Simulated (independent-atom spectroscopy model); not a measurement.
**X-ray reflectivity of InP / HfN / GaN / Sn / Si**

Calculated: specular X-ray reflectivity by Parratt recursion with Névot-Croce roughness and Henke factors; no beam divergence or background; θ is the grazing angle of incidence, not 2θ. Photon energy 6930.3 eV; layers from the top.

```
layer  density (g/cm³)  thickness (nm)  roughness of its top (nm)
  InP             4.49            6.51                       0.28
  HfN            12.16            3.09                       0.79
  GaN             5.44            28.8                       0.62
   Sn              6.4            9.37                       0.77
   Si             2.33       substrate                       0.88
```

(θ (°), log₁₀ R): (0.070, -0.02), (0.090, -0.02), (0.110, -0.03), (0.130, -0.03), (0.150, -0.04), (0.170, -0.05), (0.190, -0.05), (0.210, -0.06), (0.230, -0.07), (0.250, -0.08), (0.270, -0.09), (0.290, -0.10), (0.310, -0.12), (0.330, -0.14), (0.350, -0.16), (0.370, -0.22), (0.390, -0.45), (0.410, -0.37), (0.430, -0.62), (0.450, -0.86), (0.470, -0.73), (0.490, -0.88), (0.510, -1.30), (0.530, -1.60), (0.550, -1.50), (0.570, -1.56), (0.590, -1.78), (0.610, -2.08), (0.630, -2.10), (0.650, -1.85), (0.670, -1.69), (0.690, -1.69), (0.710, -1.82), (0.730, -1.86), (0.750, -1.69), (0.770, -1.55), (0.790, -1.55), (0.810, -1.69), (0.830, -1.86), (0.850, -1.87), (0.870, -1.75), (0.890, -1.71), (0.910, -1.79), (0.930, -1.98), (0.950, -2.17), (0.970, -2.20), (0.990, -2.16), (1.010, -2.20), (1.030, -2.37), (1.050, -2.63), (1.070, -2.85), (1.090, -2.91), (1.110, -2.97), (1.130, -3.14), (1.150, -3.47), (1.170, -3.92), (1.190, -4.26), (1.210, -4.03), (1.230, -3.61), (1.250, -3.32)

The reflectivity stays below one half from 0.39° on. Away from its ends the grid shows 8 minima deeper than 0.02 in log₁₀ R, and log₁₀ R is -3.3 at 1.25°.
